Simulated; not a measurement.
Input file for the program:

Input:
```yaml
crystal:
  lattice:
    - [3.8494894627, 0.0, 0.0]
    - [0.0, 3.8494894627, 0.0]
    - [0.0, 0.0, 3.8494894627]
  atoms:
    - { symbol: Li, position: [0.0, 0.0, 0.0] }
    - { symbol: Pt, position: [0.0, 0.5, 0.5] }
    - { symbol: Pt, position: [0.5, 0.0, 0.5] }
    - { symbol: Pt, position: [0.5, 0.5, 0.0] }
kpoints:
  mp_grid: { grid: [11, 11, 11] }
  band_path:
    path:
      - [[0.0, 0.0, 0.0], [0.0, 0.5, 0.0], [0.5, 0.5, 0.0], [0.0, 0.0, 0.0], [0.5, 0.5, 0.5], [0.0, 0.5, 0.0]]  # Γ-X-M-Γ-R-X
      - [[0.5, 0.5, 0.5], [0.5, 0.5, 0.0]]  # R-M
    npoints: 18
hamiltonian:
  xc: r2scan
  pseudopotentials: { kind: paw }
scf:
  n_extra_bands: 8
  convergence: { dr2_threshold: 0.0000000001 }
  occupations: { method: gaussian, width: 0.1 }
checkpoint: { write: metal.run }
output:
  forces: true
  stress: true
  eigenvalues: true
  cutoff_correction: 700 eV
  dos:
    e_range: [-15.0, 12.0]
    de: 0.05
    nscf_kmesh: { grid: [16, 16, 16] }
    projected: { site_lists: { cell: [Li, Pt] } }
```

Output (shortened):

```
Pseudopotential: Li, paw, valence charge 3
Pseudopotential: Pt, paw, valence charge 18
Functional definition: r2SCAN
Crystal: 4 atoms, lattice volume = 57.044 Å³
Basis set: ecut = 500 eV, 1419 PW (Γ), exchange–correlation on 120×120×120 points (64 copies of the dense FFT grid, shifted against one another)
Bands: 37, of which v1, the nominal top of the filled ones, is band 29 counted from 1 (28 counted from 0)
Symmetry: 48 space group operations
Space group: Pm-3m (ITA 221), of the structure as read, at distance tolerance 3.8e-5 Å
k-points: 56 of 1331
SCF iter   1: F=—  HF=-37817.279411 eV  |F-HF|=—  |Δ(HF+E_count)|=         —  Δρ=1.42e-2  dr2=1.20e-1  dr2_τ=6.67e-2  ethr=1.77e-3  ⟨swp⟩=5.9  Hψ=8023  notcnv=0  defer=12
preconditioner: auto → Kerker (q_TF=auto, 2.728 Å⁻¹)
SCF iter   2: F=—  HF=-37817.327784 eV  |F-HF|=—  |Δ(HF+E_count)|=   4.84e-2  Δρ=6.47e-3  dr2=2.94e-2  dr2_τ=2.66e-3  ethr=2.11e-4  ⟨swp⟩=2.2  Hψ=3571  notcnv=0  defer=168
SCF iter   3: F=—  HF=-37817.326331 eV  |F-HF|=—  |Δ(HF+E_count)|=   1.45e-3  Δρ=2.04e-3  dr2=3.69e-3  dr2_τ=9.34e-5  ethr=5.16e-5  ⟨swp⟩=2.0  Hψ=2631  notcnv=0  defer=168
SCF iter   4: F=—  HF=-37817.326294 eV  |F-HF|=—  |Δ(HF+E_count)|=   3.68e-5  Δρ=6.90e-4  dr2=4.01e-4  dr2_τ=9.51e-6  ethr=6.47e-6  ⟨swp⟩=2.1  Hψ=2494  notcnv=0  defer=168
SCF iter   5: F=—  HF=-37817.326235 eV  |F-HF|=—  |Δ(HF+E_count)|=   5.93e-5  Δρ=2.10e-4  dr2=1.56e-5  dr2_τ=1.57e-6  ethr=7.03e-7  ⟨swp⟩=2.1  Hψ=2786  notcnv=0  defer=168
SCF iter   6: F=—  HF=-37817.326235 eV  |F-HF|=—  |Δ(HF+E_count)|=   4.11e-7  Δρ=6.57e-5  dr2=2.31e-6  dr2_τ=2.04e-7  ethr=2.74e-8  ⟨swp⟩=2.2  Hψ=2937  notcnv=0  defer=168
SCF iter   7: F=—  HF=-37817.326236 eV  |F-HF|=—  |Δ(HF+E_count)|=   8.04e-7  Δρ=1.77e-5  dr2=1.44e-7  dr2_τ=1.53e-8  ethr=4.06e-9  ⟨swp⟩=2.0  Hψ=2751  notcnv=0  defer=168
SCF iter   8: F=—  HF=-37817.326236 eV  |F-HF|=—  |Δ(HF+E_count)|=   1.41e-7  Δρ=4.86e-6  dr2=1.15e-8  dr2_τ=3.89e-10  ethr=2.53e-10  ⟨swp⟩=2.0  Hψ=2655  notcnv=0  defer=168
SCF iter  10: F=-37817.326236 eV  HF=-37817.326236 eV  |F-HF|=5.09e-11  |Δ(HF+E_count)|=  6.62e-10  Δρ=1.90e-7  dr2=1.91e-11  dr2_τ=1.94e-12  ethr=1.00e-12  ⟨swp⟩=9.1  Hψ=9088  notcnv=0
SCF 1 converged in 10 iterations: F = -37817.326236 eV  dr2 = 1.91e-11
NSCF: frozen V_eff on 110 k-points
NSCF: frozen V_eff on 165 k-points
SCF converged after 10 iterations
Free energy (F): -37817.326236 eV
Harris-Foulkes:  -37817.326236 eV  (|F-HF|=5.09e-11)
Internal energy: -37817.315761 eV  (E = F + TS)
E sigma→0 (E₀):  -37817.320998 eV
Entropy (-TS):   -0.010475 eV (-2.619 meV/atom)
Estimated correction to a cutoff of 700 eV: -0.005320 eV
Fermi energy:    18.649833 eV
--- Per-component energies (eV) ---
  E_band       = -714.343923
  E_kinetic    = 1938.885951
  E_local      = -5501.671452  (includes V_loc(G=0)·N_el)
  E_nonlocal   = 571.553159
  E_hartree    = 2076.132128
  E_xc         = -762.841883
  E_vxc        = -1031.190040  (∫ρ·V_xc dr)
  E_paw        = -28461.813319  (= ΣΔE_a)
  E_vpaw       = -910.538171  (= ΣTr[D̂ρ^β])
  E_aug_tail   = 0.000350  (compensation charges beyond the density's cutoff)
  E_vtau       = 66.352306  (kinetic-family band-sum trace: ∫τ·v_τ [+ j·A + Jᵃ·Aᵃ] dr)
  E_ewald      = -7676.866210
  E_core_change = -0.694483  (= ΣΔE_core)
  E_smearing   = -0.010475  (= −TS)
  E_closure    = 0.000000  (closes the sum)
  Σ components = -37817.326236   (vs F -37817.326236, Δ=0.00e0)
  [band-id]    e_kinetic+e_local+e_nonlocal+2·e_hartree+e_vxc+e_vpaw+e_augmentation_tail+e_vtau = -714.343641   (vs E_band -714.343923, Δ=2.82e-4)
--- Forces (eV/Å), atoms counted from 1 ---
  atom   1  Li     0.00000000     0.00000000     0.00000000
  atom   2  Pt     0.00000000     0.00000000     0.00000000
  atom   3  Pt     0.00000000     0.00000000     0.00000000
  atom   4  Pt     0.00000000     0.00000000     0.00000000
  max |Σ_I F_I| component: 0.0 eV/Å
--- Stress (GPa, compression-positive) ---
        0.000007       0.000000       0.000000
        0.000000       0.000007       0.000000
        0.000000       0.000000       0.000007
  P = ⅓ Tr σ = 0.0000 GPa (0.000 kbar)
--- Band table (eV; the first three rows and the last of 56) ---
  k-point 0: bands = ["-81.7513", "-81.7015", "-81.7015", "-35.5937", "-35.5937", "-35.5937", "-35.2548", "-35.2548", "-35.2548", "-35.1586", "-35.1586", "-35.1586", "-27.8972", "9.1617", "11.8314", "12.6690", "12.6690", "12.6690", "13.0687", "13.0687", …
  k-point 1: bands = ["-81.7504", "-81.7024", "-81.7015", "-35.5893", "-35.5893", "-35.5861", "-35.2562", "-35.2562", "-35.2552", "-35.1674", "-35.1619", "-35.1619", "-27.8971", "9.2700", "11.9025", "12.6963", "12.7347", "12.7347", "13.0721", "13.1642", …
  k-point 2: bands = ["-81.7478", "-81.7049", "-81.7015", "-35.5769", "-35.5769", "-35.5640", "-35.2605", "-35.2605", "-35.2561", "-35.1926", "-35.1704", "-35.1704", "-27.8966", "9.5837", "12.1024", "12.7727", "12.9291", "12.9291", "13.0899", "13.4426", …
  k-point 55: bands = ["-81.7186", "-81.7176", "-81.7176", "-35.7881", "-35.4654", "-35.4645", "-35.4645", "-35.2637", "-35.2637", "-35.1144", "-35.1144", "-35.1135", "-27.8959", "11.9686", "12.0685", "12.0685", "12.6961", "14.7829", "14.7829", "14.8672", …
```

Cost: roughly 50 core-seconds on shared cores.

The workflow started from a Materials Project entry (that database holds measured and hypothetical structures alike); the Crystallography Open Database copy checked does not list it. With Li and Pt taken as one species the cell has the higher symmetry Fm-3m, so it may be an ordered model of a mixed-site phase. Whether it is the stable phase at ambient conditions was not checked. The cell was relaxed with r²SCAN under the symmetry of its start; its stability against distortions is not shown here. No spin polarisation was allowed. Scalar-relativistic: spin–orbit coupling is off unless named, which matters more the heavier the elements.

Potentials: the later of the program's two PAW sets.

The program is a plane-wave DFT code.
